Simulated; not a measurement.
With DFT-HSE06 with PAW potentials, InGaP2 in the trigonal phase (R3m; In on 3a, Ga on 3a, P on 3a, P on 3a) relaxes to a = 4.018 Å, c = 19.755 Å. In has 4 nearest neighbours from 2.50 Å (tetrahedral); Ga has 4 nearest neighbours from 2.36 Å (tetrahedral); P on 3a has 4 nearest neighbours from 2.36 Å (tetrahedral); P on 3a has 4 nearest neighbours from 2.43 Å (tetrahedral).

It is gapped at this level: 1.48 eV (direct). The valence maximum lies at Γ and the conduction minimum at Γ.

An equation-of-state fit gives a bulk modulus of 76.1 GPa.

The workflow started from a Materials Project entry (that database holds measured and hypothetical structures alike); the Crystallography Open Database copy checked does not list it. With In and Ga taken as one species the cell has the higher symmetry F-43m, so it may be an ordered model of a mixed-site phase. Whether it is the stable phase at ambient conditions was not checked. Symmetry was held in the HSE06 relaxation; whether a distortion lowers the energy is not shown. The hybrid was solved on a coarse mesh, the path and, where they were found, the r²SCAN edge points; its band edges are the extreme levels among these. Scalar-relativistic: spin–orbit coupling is off unless named, which matters more the heavier the elements.

Potentials: the later of the program's two PAW sets.
